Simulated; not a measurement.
PbF$_{2}$:
```xyz
3
Lattice="0.0000 2.9762 2.9762 2.9762 0.0000 2.9762 2.9762 2.9762 0.0000" Properties=species:S:1:pos:R:3 pbc="T T T"
Pb     0.0000     0.0000     0.0000
F      1.4881     1.4881     1.4881
F      4.4642     4.4642     4.4642
```

Relaxed with HSE06. Special points in fractions of this cell's reciprocal vectors: Γ (0.000, 0.000, 0.000); X (0.500, 0.000, 0.500); U (0.625, 0.250, 0.625); K (0.375, 0.375, 0.750); L (0.500, 0.500, 0.500); W (0.500, 0.250, 0.750).

Question: List the band energies nearest the valence-band maximum at these points for HSE06 (plane waves, PAW).

Answer: In eV from the valence-band maximum; about four levels below (degenerate sets whole) and at most two above, with none listed above at Γ, none deeper than 8.9 eV; … stands for higher levels left out; points with the same levels are listed once.

```json
[
 {"k": "Γ", "below": "-3.05 -3.05 -3.05 -2.52 -2.52 -2.52", "above": "…"},
 {"k": "X", "below": "-2.09 -2.09 -2.09 -0.13", "above": "5.74 …"},
 {"k": "U", "below": "-2.58 -2.25 -2.10 -0.04", "above": "6.65 8.04 …"},
 {"k": "L", "below": "-3.22 -3.22 -2.71 -2.71 -0.12", "above": "6.28 …"},
 {"k": "W", "below": "-3.21 -3.21 -2.16 -2.03 0.00", "above": "7.42 7.42 …"}
]
```

Space group Fm-3m (fluorite). The HSE06 relaxation kept the symmetry of its start. The hybrid was solved on a coarse mesh, the path and, where they were found, the r²SCAN edge points; its band edges are the extreme levels among these. Scalar-relativistic: spin–orbit coupling is off unless named, which matters more the heavier the elements.

Potentials: the later of the program's two PAW sets.
